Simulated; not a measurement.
Q: Each is relaxed and computed with plane-wave PAW r²SCAN. Which is the only one with a gap?
A. LaNi2Ge2, I4/mmm (La on 2a, Ni on 4d, Ge on 4e)
B. LaAl2Ge2, P-3m1 (La on 1a, Al on 2d, Ge on 2d)
C. KLaGeS4, P2_1 (Pearson symbol mP14)
D. LaGe2Ru2, I4/mmm (La on 2a, Ge on 4e, Ru on 4d)

A: C, KLaGeS4, P2_1 (Pearson symbol mP14). KLaGeS4: gap 2.84 eV (indirect); LaNi2Ge2: metal; LaAl2Ge2: metal; LaGe2Ru2: metal. Standing as an ambient phase not checked: KLaGeS4, P2_1 (Pearson symbol mP14); LaNi2Ge2, I4/mmm (La on 2a, Ni on 4d, Ge on 4e); LaAl2Ge2, P-3m1 (La on 1a, Al on 2d, Ge on 2d); LaGe2Ru2, I4/mmm (La on 2a, Ge on 4e, Ru on 4d). All cells were relaxed under the symmetry of their starts (and spin orders); stability against distortions was not tested throughout. Rows with no word on spin ran without spin polarisation. Spin–orbit coupling is left out wherever it is not named.

Potentials: the later of the program's two PAW sets.
